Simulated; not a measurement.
**What DFT gives for InP**

```
In P
1.0
     0.00000    2.97917    2.97917
     2.97917    0.00000    2.97917
     2.97917    2.97917    0.00000
In P
1 1
Direct
  0.00000 0.00000 0.00000
  0.25000 0.25000 0.25000
```

Single point with PBE, no spin polarisation. Cutoff 420 eV, PAW datasets, 10×10×10 Γ-centred k mesh, fermi-dirac filling (width 0.1 eV).

Question: Is there a gap, and of what kind?

Answer: The gap is 0.45 eV, direct at the points sampled. A semilocal functional usually gives too small a gap.

Question: Are the atoms at rest?

Answer: The forces vanish by the symmetry of the sites.

Question: Is the cell too large or too small?

Answer: The pressure is 0.0 GPa (compression positive), so with the atoms held at these fractions the cell is close to zero pressure.

Question: Is it stable against the elements?

Answer: -0.24 eV an atom against the elements' usual phases (free molecules for gases, crystals otherwise, with no correction for O₂ or N₂), so it is bound against them; other compounds may still compete. Relaxing would lower it.

Question: Which element gives electrons and which takes them?

Answer: Bader charges in e: In +0.88, P -0.88. In the mean In gives up most and P takes most.

Origin: a known structure type with other elements, at an estimated volume, so it need not be a known compound.

Run time: the run behind this (2 atoms in its input) took 26 s of wall time on one thread (processor not recorded). The program was a development build.
